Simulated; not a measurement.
Input file for the program:

Input:
```yaml
crystal:
  lattice:
    - [7.0896261239, 0.0, 0.0]
    - [0.0, 7.0896261239, 0.0]
    - [0.0, 0.0, 26.0]
  periodic: [true, true, false]
  atoms:
    - { symbol: Pd, position: [0.0, 0.0, 0.5] }
    - { symbol: Pd, position: [0.5, 0.5, 0.5] }
    - { symbol: Bi, position: [0.1453489759, 0.6453489759, 0.5] }
    - { symbol: Bi, position: [0.8546510241, 0.3546510241, 0.5] }
    - { symbol: Bi, position: [0.6453489759, 0.8546510241, 0.5] }
    - { symbol: Bi, position: [0.3546510241, 0.1453489759, 0.5] }
kpoints:
  mp_grid: { grid: [10, 10, 1] }
hamiltonian:
  xc: r2scan
  dispersion: d4
  pseudopotentials: { kind: paw }
scf:
  occupations: { method: gaussian, width: 0.1 }
relax:
  f_tol: 0.005
  max_steps: 150
output:
  eigenvalues: true
  stress: true
  write_potential: true
  volumetric_format: []
```

Output (shortened):

```
WARN output.stress: scf.convergence.dr2_threshold = 2.5e-8 eV (the default of a walk held to its f_tol) is looser than the 6e-10 eV advised for a printed …
Pseudopotential: Pd, paw, valence charge 18
Pseudopotential: Bi, paw, valence charge 15
Functional definition: r2SCAN
Crystal: 6 atoms, lattice volume = 1306.833 Å³
Basis set: ecut = 500 eV, 33123 PW (Γ), exchange–correlation on 216×216×768 points (64 copies of the dense FFT grid, shifted against one another)
Bands: 58, of which v1, the nominal top of the filled ones, is band 48 counted from 1 (47 counted from 0)
Symmetry: 16 space group operations
Space group: P4/mbm (ITA 127), of the structure as read, at distance tolerance 1.1e-4 Å
k-points: 21 of 100
SCF iter   1: F=—  HF=-63613.588086 eV  |F-HF|=—  |Δ(HF+E_count)|=         —  Δρ=3.51e-3  dr2=9.30e-2  dr2_τ=2.95e-2  ethr=1.77e-3  ⟨swp⟩=16.9  Hψ=8875  notcnv=0  defer=11
preconditioner: auto → LDOS
SCF iter   2: F=—  HF=-63613.687209 eV  |F-HF|=—  |Δ(HF+E_count)|=   9.91e-2  Δρ=2.09e-3  dr2=6.44e-2  dr2_τ=4.52e-3  ethr=9.69e-5  ⟨swp⟩=3.9  Hψ=2975  notcnv=0  defer=89
SCF iter   3: F=—  HF=-63613.676957 eV  |F-HF|=—  |Δ(HF+E_count)|=   1.03e-2  Δρ=7.81e-4  dr2=9.08e-3  dr2_τ=1.05e-3  ethr=6.70e-5  ⟨swp⟩=3.0  Hψ=2623  notcnv=0  defer=89
SCF iter   4: F=—  HF=-63613.676164 eV  |F-HF|=—  |Δ(HF+E_count)|=   7.93e-4  Δρ=1.45e-4  dr2=2.91e-4  dr2_τ=1.62e-5  ethr=9.46e-6  ⟨swp⟩=3.1  Hψ=2389  notcnv=0  defer=89
SCF iter   5: F=—  HF=-63613.676740 eV  |F-HF|=—  |Δ(HF+E_count)|=   5.76e-4  Δρ=4.87e-5  dr2=3.50e-5  dr2_τ=2.24e-6  ethr=3.03e-7  ⟨swp⟩=3.1  Hψ=2584  notcnv=0  defer=89
SCF iter   6: F=—  HF=-63613.676747 eV  |F-HF|=—  |Δ(HF+E_count)|=   6.84e-6  Δρ=1.44e-5  dr2=2.68e-6  dr2_τ=8.24e-8  ethr=3.64e-8  ⟨swp⟩=3.3  Hψ=3026  notcnv=0  defer=89
SCF iter   7: F=-63613.676748 eV  HF=-63613.676749 eV  |F-HF|=3.51e-7  |Δ(HF+E_count)|=   2.32e-6  Δρ=6.62e-6  dr2=6.18e-7  dr2_τ=5.71e-8  ethr=6.51e-10  ⟨swp⟩=38.5  Hψ=17705  notcnv=0
SCF 1 converged in 7 iterations: F = -63613.676748 eV  dr2 = 6.18e-7
relax step   1: F+E_penalty+E_count = -63613.67674850 eV  Δ(F+E_penalty+E_count) = +0.000e0 eV  max|allowed force component| = 6.733e-2 eV/Å  Δτ_max = 0.0000 Å  (7 SCF iters, dr2 threshold 6.25e-7 eV, accepted)
Crystal: 6 atoms, lattice volume = 1306.833 Å³
iter 1 solved again at ethr=1.09e-6 eV; its pass at ethr=3.10e-3 eV (dr2=1.05e-3 eV) is discarded
SCF iter   1: F=—  HF=-63613.620767 eV  |F-HF|=—  |Δ(HF+E_count)|=         —  Δρ=3.27e-4  dr2=1.15e-3  dr2_τ=6.11e-2  ethr=1.09e-6  ⟨swp⟩=4.6  Hψ=5462  notcnv=0  defer=92
preconditioner: auto → LDOS
SCF iter   2: F=—  HF=-63613.674039 eV  |F-HF|=—  |Δ(HF+E_count)|=   5.33e-2  Δρ=4.73e-4  dr2=4.05e-3  dr2_τ=1.38e-4  ethr=1.09e-6  ⟨swp⟩=4.2  Hψ=2814  notcnv=0  defer=92  recentre
SCF iter   3: F=—  HF=-63613.672978 eV  |F-HF|=—  |Δ(HF+E_count)|=   1.06e-3  Δρ=1.66e-4  dr2=2.47e-4  dr2_τ=5.77e-6  ethr=1.09e-6  ⟨swp⟩=3.0  Hψ=2510  notcnv=0  defer=92
SCF iter   4: F=—  HF=-63613.673346 eV  |F-HF|=—  |Δ(HF+E_count)|=   3.69e-4  Δρ=6.32e-5  dr2=5.46e-5  dr2_τ=3.85e-6  ethr=2.57e-7  ⟨swp⟩=3.0  Hψ=2270  notcnv=0  defer=92
SCF iter   5: F=—  HF=-63613.673351 eV  |F-HF|=—  |Δ(HF+E_count)|=   4.50e-6  Δρ=4.37e-5  dr2=3.06e-5  dr2_τ=2.56e-6  ethr=5.69e-8  ⟨swp⟩=3.3  Hψ=2447  notcnv=0  defer=92
SCF iter   6: F=—  HF=-63613.673350 eV  |F-HF|=—  |Δ(HF+E_count)|=   8.07e-7  Δρ=2.29e-5  dr2=7.93e-6  dr2_τ=7.05e-8  ethr=3.19e-8  ⟨swp⟩=1.9  Hψ=1282  notcnv=0  defer=92
SCF iter   7: F=—  HF=-63613.673350 eV  |F-HF|=—  |Δ(HF+E_count)|=   3.86e-7  Δρ=8.14e-6  dr2=9.98e-7  dr2_τ=5.73e-9  ethr=8.26e-9  ⟨swp⟩=3.1  Hψ=2052  notcnv=0  defer=92
SCF iter   8: F=-63613.673350 eV  HF=-63613.673350 eV  |F-HF|=5.26e-8  |Δ(HF+E_count)|=  8.80e-10  Δρ=3.10e-6  dr2=1.28e-7  dr2_τ=8.64e-10  ethr=2.95e-10  ⟨swp⟩=29.4  Hψ=16305  notcnv=0
SCF 2 converged in 8 iterations: F = -63613.673350 eV  dr2 = 1.28e-7
relax step   2: F+E_penalty+E_count = -63613.67334950 eV  Δ(F+E_penalty+E_count) = +3.399e-3 eV  max|allowed force component| = 1.270e-1 eV/Å  Δτ_max = 0.0225 Å  (8 SCF iters, dr2 threshold 2.83e-7 eV, rejected (line search))
Crystal: 6 atoms, lattice volume = 1306.833 Å³
SCF iter   1: F=—  HF=-63613.657006 eV  |F-HF|=—  |Δ(HF+E_count)|=         —  Δρ=1.96e-4  dr2=3.78e-4  dr2_τ=2.44e-2  ethr=4.80e-6  ⟨swp⟩=4.2  Hψ=3513  notcnv=0  defer=95
preconditioner: auto → LDOS
SCF iter   2: F=—  HF=-63613.678329 eV  |F-HF|=—  |Δ(HF+E_count)|=   2.13e-2  Δρ=2.36e-4  dr2=1.04e-3  dr2_τ=2.15e-5  ethr=3.93e-7  ⟨swp⟩=4.3  Hψ=3414  notcnv=0  defer=95
SCF iter   3: F=—  HF=-63613.678018 eV  |F-HF|=—  |Δ(HF+E_count)|=   3.12e-4  Δρ=6.61e-5  dr2=4.16e-5  dr2_τ=8.93e-7  ethr=3.93e-7  ⟨swp⟩=3.0  Hψ=2480  notcnv=0  defer=95
SCF iter   4: F=—  HF=-63613.678353 eV  |F-HF|=—  |Δ(HF+E_count)|=   3.35e-4  Δρ=3.85e-5  dr2=2.35e-5  dr2_τ=1.52e-6  ethr=4.33e-8  ⟨swp⟩=3.0  Hψ=2550  notcnv=0  defer=95
SCF iter   5: F=—  HF=-63613.678350 eV  |F-HF|=—  |Δ(HF+E_count)|=   2.82e-6  Δρ=1.53e-5  dr2=3.59e-6  dr2_τ=4.14e-7  ethr=2.45e-8  ⟨swp⟩=3.0  Hψ=2335  notcnv=0  defer=95
SCF iter   6: F=—  HF=-63613.678350 eV  |F-HF|=—  |Δ(HF+E_count)|=   8.15e-8  Δρ=3.22e-6  dr2=1.48e-7  dr2_τ=2.81e-9  ethr=3.74e-9  ⟨swp⟩=3.5  Hψ=2153  notcnv=0  defer=95
SCF iter   7: F=-63613.678350 eV  HF=-63613.678350 eV  |F-HF|=1.26e-9  |Δ(HF+E_count)|=   5.59e-8  Δρ=7.70e-7  dr2=9.47e-9  dr2_τ=1.08e-10  ethr=1.04e-10  ⟨swp⟩=29.6  Hψ=14620  notcnv=0
SCF 3 converged in 7 iterations: F = -63613.678350 eV  dr2 = 9.47e-9
relax step   3: F+E_penalty+E_count = -63613.67834983 eV  Δ(F+E_penalty+E_count) = -1.601e-3 eV  max|allowed force component| = 9.711e-5 eV/Å  Δτ_max = 0.0083 Å  (7 SCF iters, accepted)
Crystal: 6 atoms, lattice volume = 1306.833 Å³
iter 1 solved again at ethr=9.98e-12 eV; its pass at ethr=3.10e-3 eV (dr2=9.58e-9 eV) is discarded
SCF iter   1: F=—  HF=-63613.678350 eV  |F-HF|=—  |Δ(HF+E_count)|=         —  Δρ=7.70e-7  dr2=9.47e-9  dr2_τ=1.08e-10  ethr=9.98e-12  ⟨swp⟩=2.0  Hψ=3487  notcnv=0
preconditioner: auto → LDOS
SCF iter   2: F=-63613.678350 eV  HF=-63613.678350 eV  |F-HF|=4.29e-9  |Δ(HF+E_count)|=  8.66e-10  Δρ=1.04e-6  dr2=1.73e-8  dr2_τ=1.49e-9  ethr=9.86e-12  ⟨swp⟩=17.1  Hψ=12054  notcnv=0
SCF 4 converged in 2 iterations: F = -63613.678350 eV  dr2 = 1.73e-8
WARN: The output density's exchange-correlation potential varies sharply where the density is thin …
the relaxation is at rest under the 16 symmetry operations that the run kept from its start: a minimum is not shown …
SCF converged after 2 iterations
Free energy (F): -63613.678350 eV
Harris-Foulkes:  -63613.678350 eV  (|F-HF|=4.29e-9)
Internal energy: -63613.669558 eV  (E = F + TS)
E sigma→0 (E₀):  -63613.673954 eV
Entropy (-TS):   -0.008792 eV (-1.465 meV/atom)
Fermi energy:    -4.985651 eV
--- Per-component energies (eV) ---
  E_band       = -2520.784183
  E_kinetic    = 2232.595795
  E_local      = -108398.950097  (includes V_loc(G=0)·N_el)
  E_nonlocal   = 2680.821695
  E_hartree    = 51926.940501
  E_xc         = -874.092607
  E_vxc        = -1079.943356  (∫ρ·V_xc dr)
  E_paw        = -50305.586438  (= ΣΔE_a)
  E_vpaw       = -1888.254410  (= ΣTr[D̂ρ^β])
  E_aug_tail   = -0.000869  (compensation charges beyond the density's cutoff)
  E_vtau       = 79.079400  (kinetic-family band-sum trace: ∫τ·v_τ [+ j·A + Jᵃ·Aᵃ] dr)
  E_ewald      = 39122.358806
  E_disp       = -0.354361  (pairwise vdW)
  E_core_change = 2.598016  (= ΣΔE_core)
  E_smearing   = -0.008792  (= −TS)
  E_closure    =  0.000000  (closes the sum)
  Σ components = -63613.678350   (vs F -63613.678350, Δ=0.00e0)
  [band-id]    e_kinetic+e_local+e_nonlocal+2·e_hartree+e_vxc+e_vpaw+e_augmentation_tail+e_vtau = -2520.770838   (vs E_band -2520.784183, Δ=1.33e-2)
--- Forces (eV/Å), atoms counted from 1 ---
  atom   1  Pd     0.00000000     0.00000000     0.00000000
  atom   2  Pd     0.00000000     0.00000000     0.00000000
  atom   3  Bi    -0.00009680    -0.00009680     0.00000000
  atom   4  Bi     0.00009680     0.00009680     0.00000000
  atom   5  Bi    -0.00009680     0.00009680     0.00000000
  atom   6  Bi     0.00009680    -0.00009680     0.00000000
  max |Σ_I F_I| component: 2.78e-17 eV/Å
--- 2D stress c σ (N/m, compression-positive) ---
       -1.751786       0.000000       0.000000
        0.000000      -1.751786       0.000000
        0.000000       0.000000       0.000000
  P = ½ c Tr σ = -1.7518 N/m
--- Band table (eV; the first three rows and the last of 21) ---
  k-point 0: bands = ["-91.3452", "-91.3452", "-56.4290", "-56.4290", "-56.4283", "-56.4283", "-55.9320", "-55.9319", "-28.3632", "-28.3578", "-28.2102", "-28.1979", "-28.1639", "-28.1639", "-28.1312", "-28.1236", "-28.1018", "-28.1018", "-28.0922", …
  k-point 1: bands = ["-91.3452", "-91.3452", "-56.4289", "-56.4289", "-56.4283", "-56.4283", "-55.9320", "-55.9319", "-28.3630", "-28.3579", "-28.2099", "-28.1983", "-28.1645", "-28.1636", "-28.1304", "-28.1233", "-28.1034", "-28.1024", "-28.0920", …
  k-point 2: bands = ["-91.3452", "-91.3452", "-56.4289", "-56.4289", "-56.4284", "-56.4283", "-55.9320", "-55.9319", "-28.3624", "-28.3583", "-28.2092", "-28.1993", "-28.1656", "-28.1631", "-28.1289", "-28.1226", "-28.1072", "-28.1038", "-28.0915", …
  k-point 20: bands = ["-91.3452", "-91.3452", "-56.4290", "-56.4290", "-56.4283", "-56.4283", "-55.9319", "-55.9319", "-28.3595", "-28.3595", "-28.2044", "-28.2044", "-28.1749", "-28.1749", "-28.1167", "-28.1167", "-28.1119", "-28.1119", "-28.0900", …
  ° read free of the cell's end (the report's vacuum.weakly_bound_levels)
--- Relaxed structure (3 steps of the walk, 2 accepted, 0 SCFs on fresh bases) ---
  F+E_penalty+E_count = -63613.67834983 eV   max|allowed force component| = 9.711e-5 eV/Å
  cell:  # Å, volume = 1306.8328 Å³
    - [7.0896261239, 0.0, 0.0]
    - [0.0, 7.0896261239, 0.0]
    - [0.0, 0.0, 26.0]
  atoms:
    - { symbol: Pd, position: [0.0, 0.0, 0.5] }
    - { symbol: Pd, position: [0.5, 0.5, 0.5] }
    - { symbol: Bi, position: [0.14452221674779503, 0.6445222167477949, 0.5] }
    - { symbol: Bi, position: [0.855477783252205, 0.3554777832522049, 0.5] }
    - { symbol: Bi, position: [0.6445222167477949, 0.855477783252205, 0.5] }
    - { symbol: Bi, position: [0.3554777832522049, 0.14452221674779503, 0.5] }
```

Cost: about 27 core-minutes (a rough figure) on shared cores.

This run is a variant of the relaxed cell: strain +2 % along x, +2 % along y, atoms relaxed.

The layer was typed in or built on a layer type; whether it exists free-standing was not checked. It is flat by the symmetry kept. The strained cell keeps its size and symmetry.

Potentials: the later of the program's two PAW sets.

The program is a plane-wave DFT code.
